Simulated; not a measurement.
SnO$_{2}$:
```
SnO2
1.0
    4.82747     0.00000     0.00000
    0.00000     4.82747     0.00000
    0.00000     0.00000     3.23816
Sn O
2 4
Cartesian
  2.41374   2.41374   1.61908
  0.00000   0.00000   0.00000
  0.93378   3.89369   1.61908
  3.89369   0.93378   1.61908
  3.34752   3.34752   0.00000
  1.47995   1.47995   0.00000
```

Relaxed with PBE.

Question: Give charges and volumes of the independent atoms from Bader basins, plane-wave PAW PBE.

Answer: 

```
atom  Bader charge (e)  Bader volume (Å³)
----  ----------------  -----------------
Sn1              +2.47               10.7
O3               -1.23               13.5
```

Space group P4_2/mnm (rutile). The PBE relaxation kept the symmetry of its start; phonons on a q-mesh show no instability. Spin–orbit coupling is left out wherever it is not named.

Potentials: the later of the program's two PAW sets.
